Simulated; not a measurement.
Crystals of one structure type (rock salt) and one family of elements, relaxed and computed with plane-wave PAW PBEsol.

| crystal | V (Å³/atom) | B₀ by P(V) fit (GPa) |
|---|---|---|
| LuN | 12.99 | 184 |
| YAs | 23.74 | ? |
| LaP | 26.71 | 77.4 |
| LaAs | 28.52 | 70.9 |
| YSb | 28.61 | 65.6 |
| LuBi | 28.84 | 61.1 |
| LaSb | 33.58 | 57.1 |

### Question
Fit a straight line to ln B₀ against ln V and predict the withheld value.

### Answer
Least squares on the 6 shown rows: ln B₀ = -1.26 × ln V + (8.441), with a scatter of 5 %. For YAs this gives 85.7. The run itself gave 82.5, within the scatter.

Standing as an ambient phase not checked: LuN, rock salt; YAs, rock salt; LaP, rock salt; LaAs, rock salt; YSb, rock salt; LuBi, rock salt; LaSb, rock salt. All cells were relaxed under the symmetry of their starts (and spin orders); stability against distortions was not tested throughout. Rows with no word on spin ran without spin polarisation. Scalar-relativistic: spin–orbit coupling is off unless named, which matters more the heavier the elements.

Potentials: the later of the program's two PAW sets.
